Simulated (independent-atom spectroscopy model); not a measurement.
**X-ray reflectivity of Nb₂O₅ / Be / HfN / GaN**

Model calculation of the specular X-ray reflectivity by Parratt recursion with Névot-Croce roughness and Henke factors; no beam divergence or background; θ is the grazing angle of incidence, not 2θ. Photon energy 10000 eV; layers from the top.

```csv
layer,density (g/cm³),thickness (nm),roughness of its top (nm)
Nb₂O₅,4.08,7.29,0.87
Be,1.83,9.67,0.71
HfN,11.88,13.3,0.66
GaN,6.15,substrate,0.77
```

```
θ (°)  log₁₀ R
 0.08    -0.01
 0.11    -0.02
 0.14    -0.02
 0.17    -0.04
  0.2    -0.09
 0.23    -0.43
 0.26    -0.15
 0.29    -0.14
 0.32    -0.23
 0.35    -0.56
 0.38    -1.19
 0.41    -1.44
 0.44    -1.64
 0.47    -1.56
  0.5    -1.55
 0.53    -1.78
 0.56    -2.04
 0.59    -2.18
 0.62    -2.36
 0.65    -2.45
 0.68    -2.40
 0.71    -2.53
 0.74    -2.94
 0.77    -3.18
  0.8    -2.95
 0.83    -2.95
 0.86    -3.17
 0.89    -3.33
 0.92    -3.35
 0.95    -3.42
 0.98    -3.48
 1.01    -3.49
 1.04    -3.58
 1.07    -3.87
  1.1    -4.37
 1.13    -4.88
 1.16    -5.04
 1.19    -4.61
 1.22    -4.19
 1.25    -4.03
 1.28    -4.09
 1.31    -4.34
 1.34    -4.75
 1.37    -5.20
  1.4    -5.36
 1.43    -5.22
 1.46    -5.06
 1.49    -5.03
 1.52    -5.14
 1.55    -5.31
```

The reflectivity stays below one half from 0.35° on. Away from its ends the grid shows 6 minima deeper than 0.02 in log₁₀ R, and log₁₀ R is -5.3 at 1.55°. Above the critical angle this step would barely resolve the fastest fringes.
